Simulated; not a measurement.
TlBr:
```
CELL_PARAMETERS angstrom
      2.39576     1.38319     3.91409
     -2.39576     1.38319     3.91409
      0.00000    -2.76639     3.91409
ATOMIC_POSITIONS crystal
  Tl 0.00000 0.00000 0.00000
  Br 0.50000 0.50000 0.50000
```

Relaxed with PBE+D3(BJ). Special points in fractions of this cell's reciprocal vectors: Γ (0.000, 0.000, 0.000); T (0.500, 0.500, 0.500); H2 (0.750, 0.250, 0.500); H0 (0.500, -0.250, 0.250); L (0.500, 0.000, 0.000); S0 (0.375, -0.375, 0.000); S2 (0.625, 0.000, 0.375); F (0.500, 0.000, 0.500).

List the band energies nearest the valence-band maximum at these points for the unnamed program at the PBE+D3(BJ) level (PAW).

In eV from the valence-band maximum; about four levels below and three above (degenerate sets whole), none deeper than 8.9 eV; points with the same levels are listed once.

| k | below | above |
|---|---|---|
| Γ | -4.09 -1.42 -1.42 -1.42 | 6.11 6.11 6.11 |
| T | -4.90 -1.28 -1.28 0.00 | 2.31 4.23 4.23 |
| H2 | -4.21 -2.30 -2.30 -0.74 | 3.95 5.04 5.04 |
| S0 | -4.26 -2.46 -1.68 -1.20 | 4.18 5.05 5.13 |
| F | -3.79 -2.66 -1.90 -1.90 | 5.16 5.86 5.86 |

Space group Fm-3m (rock salt). A made-up cell: these elements were put on the sites of a structure type; the Crystallography Open Database copy checked does not list it. COD files the formula under space group No. 221, so this cell is another polymorph or a model. Whether it is the stable phase at ambient conditions was not checked. The PBE+D3(BJ) relaxation kept the symmetry of its start; phonons on a q-mesh show no instability. Point labels and valley counts follow the cell and symmetry of the run, lower than the named group. Scalar-relativistic: spin–orbit coupling is off unless named, which matters more the heavier the elements.

Potentials: the later of the program's two PAW sets.
